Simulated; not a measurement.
ZrRu:
```xyz
2
Lattice="3.2591 0.0000 0.0000 0.0000 3.2591 0.0000 0.0000 0.0000 3.2591" Properties=species:S:1:pos:R:3 pbc="T T T"
Zr     1.6295     1.6295     1.6295
Ru     0.0000     0.0000     0.0000
```

Relaxed with r²SCAN. Special points in fractions of this cell's reciprocal vectors: Γ (0.000, 0.000, 0.000); X (0.000, 0.500, 0.000); M (0.500, 0.500, 0.000); R (0.500, 0.500, 0.500).

List the band energies nearest the Fermi level at these points for the unnamed program at the r²SCAN level (PAW).

In eV from the Fermi level; about four levels below and three above (degenerate sets whole), none deeper than 8.9 eV; points with the same levels are listed once.

| k | below | above |
|---|---|---|
| Γ | -5.05 -5.05 -1.84 -1.84 -1.84 | 1.91 1.91 4.95 4.95 4.95 |
| X | -1.95 -1.95 -1.14 -1.09 | 1.12 1.12 1.24 |
| M | -5.21 -4.93 -3.37 -3.37 | 0.06 0.67 1.44 1.44 |
| R | -3.02 -3.02 -3.02 -2.09 -2.09 -2.09 | 0.14 0.14 5.41 5.41 |

Space group Pm-3m (CsCl type). The workflow started from a Materials Project entry (that database holds measured and hypothetical structures alike); the Crystallography Open Database files this formula in space group No. 221, but the cells were not matched. Whether it is the stable phase at ambient conditions was not checked. The cell was relaxed with r²SCAN under the symmetry of its start; its stability against distortions is not shown here. The run is not spin-polarised. Scalar-relativistic: spin–orbit coupling is off unless named, which matters more the heavier the elements.

Potentials: the later of the program's two PAW sets.
